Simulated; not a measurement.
Cu3Sn (space group P6_3/mmc)

```xyz
8
Lattice="5.5096 0.0000 0.0000 -2.7548 4.7715 0.0000 0.0000 0.0000 4.2750" Properties=species:S:1:pos:R:3 pbc="T T T"
Cu    -1.4705     4.0300     3.2063
Cu     4.2253     0.7415     1.0688
Cu     1.2843     0.7415     1.0688
Cu     1.4705     4.0300     3.2063
Cu     0.0000     1.4830     3.2063
Cu     2.7548     3.2884     1.0688
Sn     0.0000     3.1810     1.0688
Sn     2.7548     1.5905     3.2063
```

E(V) scan at fixed shape, V₀ the volume above. The atoms relax within the cell's symmetry.

Calculation: r2SCAN (plane waves to 500 eV, PAW, scalar-relativistic). k mesh 10×10×11 (Γ-centred), Fermi-Dirac smearing 0.05 eV. E stands for the smeared free energy. Stress and pressure are positive under compression. With the shape held, the modulus is that of even scaling; a crystal free to change shape is softer. Cu3Sn is run without spin polarisation. Cu3Sn was relaxed with its symmetry unable to fall. This structure of Cu3Sn comes from the Materials Project and wasn't matched to a measured cell, so whether it has been observed is unchecked. The zero of ΔE is the relaxed starting cell. The last digit holds for this mesh only.

```tsv
V (Å³/atom)	ΔE (meV/atom)
12.643	withheld
12.878	45.4
13.112	28.0
13.346	15.2
13.580	6.5
13.814	1.6
14.048	0.0
14.282	1.5
14.517	5.6
14.751	12.3
14.985	21.1
15.219	31.9
15.453	44.4
```

Fit a third-order Birch-Murnaghan form (E₀, V₀, B₀, B₀′ free) to the given rows and predict ΔE at V = 12.643.

Least squares on the 12 given rows: ΔE = E₀ + (9V₀B₀/16)·y²·[2 + (B₀′ − 4)y], y = (V₀/V)^(2/3) − 1, with V₀ = 14.049 Å³/atom, B₀ = 124.0 GPa (160.2 GPa = 1 eV/Å³; the term in eV is multiplied by 1000), B₀′ = 5.36, E₀ = 0.02 meV/atom; root-mean-square residual 0.03 meV/atom. At 12.643 the fit gives 68.1 meV/atom; the calculation gives 67.9 meV/atom, so the extrapolation is off by 0.2 (+0.3 %). For the pressure the fit gives 17.3 GPa against the computed 17.3 GPa.

(Under strain, the slope of the energy per volume gives the stress and its curvature an elastic modulus.)
